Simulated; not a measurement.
Question: SbO2 in space group C2/c (No. 15; Sb on 4e, Sb on 4d, O on 8f, O on 8f) is relaxed with PBE in a plane-wave PAW code. What lattice parameters of the conventional cell result?

Answer: a = 12.232 Å, b = 4.926 Å, c = 5.530 Å, β = 103.3°.

Question: Give the free coordinates with the occupied sites.

Answer: In one choice of origin and axes:

```tsv
atom	site	symmetry	x	y	z
Sb	4e	2	0.0000	0.7121	0.2500
Sb	4d	-1	0.2500	0.2500	0.5000
O	8f	1	0.0942	0.4148	0.4656
O	8f	1	0.1887	0.0349	0.1904
```

Question: Is it a metal or does it have a gap at this level?

Answer: A gap of 2.03 eV, indirect.

The first step of the workflow began from a Materials Project structure, measured or hypothetical; the Crystallography Open Database files this formula in space group No. 15, but the cells were not matched. Its standing as an ambient phase is unchecked. The PBE relaxation kept the symmetry of its start; its stability against distortions is not shown here. Scalar-relativistic: spin–orbit coupling is off unless named, which matters more the heavier the elements.

Potentials: the later of the program's two PAW sets.
